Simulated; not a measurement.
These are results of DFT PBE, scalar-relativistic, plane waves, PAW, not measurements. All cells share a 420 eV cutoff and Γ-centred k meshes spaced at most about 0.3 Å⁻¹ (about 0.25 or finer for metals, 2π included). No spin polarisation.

These are static total energies at zero pressure.

Two relaxed structures of PbCl₃:

A.

```cif
data_structure
_symmetry_space_group_name_H-M 'Fm-3m'
_symmetry_Int_Tables_number 225
_cell_length_a 7.2897
_cell_length_b 7.2897
_cell_length_c 7.2897
_cell_angle_alpha 90.000
_cell_angle_beta 90.000
_cell_angle_gamma 90.000
_cell_volume 387.38
loop_
_atom_site_label
_atom_site_type_symbol
_atom_site_symmetry_multiplicity
_atom_site_Wyckoff_symbol
_atom_site_fract_x
_atom_site_fract_y
_atom_site_fract_z
_atom_site_occupancy
Pb1 Pb 4 a 0.00000 0.00000 0.00000 1
Cl1 Cl 8 c 0.25000 0.75000 0.75000 1
Cl2 Cl 4 b 0.50000 0.00000 0.00000 1
```

B.

```cif
data_structure
_symmetry_space_group_name_H-M 'P6_3/mmc'
_symmetry_Int_Tables_number 194
_cell_length_a 7.9486
_cell_length_b 7.9486
_cell_length_c 12.9975
_cell_angle_alpha 90.000
_cell_angle_beta 90.000
_cell_angle_gamma 120.000
_cell_volume 711.16
loop_
_atom_site_label
_atom_site_type_symbol
_atom_site_symmetry_multiplicity
_atom_site_Wyckoff_symbol
_atom_site_fract_x
_atom_site_fract_y
_atom_site_fract_z
_atom_site_occupancy
Pb1 Pb 4 f 0.33333 0.66667 0.39089 1
Cl1 Cl 6 h 0.18615 0.81385 0.25000 1
Cl2 Cl 6 g 0.50000 0.00000 0.50000 1
```

Problem. Which is lower in energy, and by how much?

Solution. B is lower, by 281 meV/atom. A has the BiF3 (D0_3) type, space group Fm-3m (No. 225), 24.2 Å³/atom and no gap on its mesh; B has space group P6_3/mmc (No. 194), 44.4 Å³/atom and a gap of 0.03 eV. Counting Cl atoms around Pb (those within 1.25 times the shortest such distance or 1.15 times the sum of covalent radii; a plus sign parts nearer from farther groups; the shortest distance is added where it is long for a bond), A has Pb 8+6 from 3.2 Å and B has Pb 6. The lower one is the more open, so pressure narrows the difference. In A, Pb is surrounded by 8 Cl at 3.16 Å and 6 Cl at 3.64 Å; Cl on a site of symmetry -43m has 4 Cl at 3.16 Å, 4 Pb at 3.16 Å and 6 Cl at 3.64 Å; around Cl on a site of symmetry m-3m lie 8 Cl at 3.16 Å and 6 Pb at 3.64 Å (long contacts). In B, Pb is surrounded by 6 Cl at 2.70–2.73 Å; around Cl on a site of symmetry mm2 lie 2 Pb at 2.73 Å; Cl on a site of symmetry 2/m has 2 Pb at 2.70 Å. Origin: A, invented; B, reached from a cell as deposited in COD.

Spin–orbit coupling, which can matter for Pb, is left out. In Fm-3m an odd number of electrons in the primitive cell allows no gap without spin; a larger cell or a magnetic state could open one. A magnetic state wasn't ruled out in cells without spin, among them Fm-3m. Cells relaxed within their symmetry can be saddle points.
